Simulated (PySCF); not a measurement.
A molecule has these computed properties:

- mean static polarisability (ωB97X/def2-TZVPD, PySCF; gas phase, geometry B3LYP-D3(BJ)/def2-SVP) = 71.8 bohr³
- highest occupied level (PBE/def2-TZVPD, PySCF; gas phase, geometry B3LYP-D3(BJ)/def2-SVP) = -12.87 eV
- orbital gap (ωB97X/def2-TZVPD, PySCF; gas phase, geometry B3LYP-D3(BJ)/def2-SVP) = 9.25 eV
- mean static polarisability (r2SCAN/def2-TZVPD, PySCF; gas phase, geometry B3LYP-D3(BJ)/def2-SVP) = 72.9 bohr³
- orbital gap (r2SCAN/def2-TZVPD, PySCF; gas phase, geometry B3LYP-D3(BJ)/def2-SVP) = 3.33 eV
- mean static polarisability (PBE/def2-TZVPD, PySCF; gas phase, geometry B3LYP-D3(BJ)/def2-SVP) = 75.1 bohr³
- highest occupied level (ωB97X/def2-TZVPD, PySCF; gas phase, geometry B3LYP-D3(BJ)/def2-SVP) = -16.43 eV
- highest occupied level (r2SCAN/def2-TZVPD, PySCF; gas phase, geometry B3LYP-D3(BJ)/def2-SVP) = -13.18 eV
- orbital gap (PBE/def2-TZVPD, PySCF; gas phase, geometry B3LYP-D3(BJ)/def2-SVP) = 2.90 eV

**Question.** To which candidate do these values belong?
A. H3BrGaN (SMILES [NH2][GaH][Br])
B. BeBrF (SMILES [F][Be][Br])
C. Br2In+ (SMILES [Br][In+][Br])
D. C2H6In+ (SMILES [CH3][In+][CH3])

**Answer.** C, Br2In+ (SMILES [Br][In+][Br]). The others differ: H3BrGaN (SMILES [NH2][GaH][Br]) has highest occupied level -6.39 eV (PBE/def2-TZVPD, PySCF; gas phase, geometry TPSSh-D3(BJ)/def2-SVP) and orbital gap 4.74 eV (PBE/def2-TZVPD, PySCF; gas phase, geometry TPSSh-D3(BJ)/def2-SVP); C2H6In+ (SMILES [CH3][In+][CH3]) has orbital gap 4.99 eV (PBE/def2-TZVPD, PySCF) and mean static polarisability 57.1 bohr³ (PBE/def2-TZVPD, PySCF); BeBrF (SMILES [F][Be][Br]) has orbital gap 7.29 eV (r2SCAN/def2-TZVPD, PySCF; gas phase, geometry PBE0-D3(BJ)/def2-TZVP) and mean static polarisability 35.2 bohr³ (r2SCAN/def2-TZVPD, PySCF; gas phase, geometry PBE0-D3(BJ)/def2-TZVP).
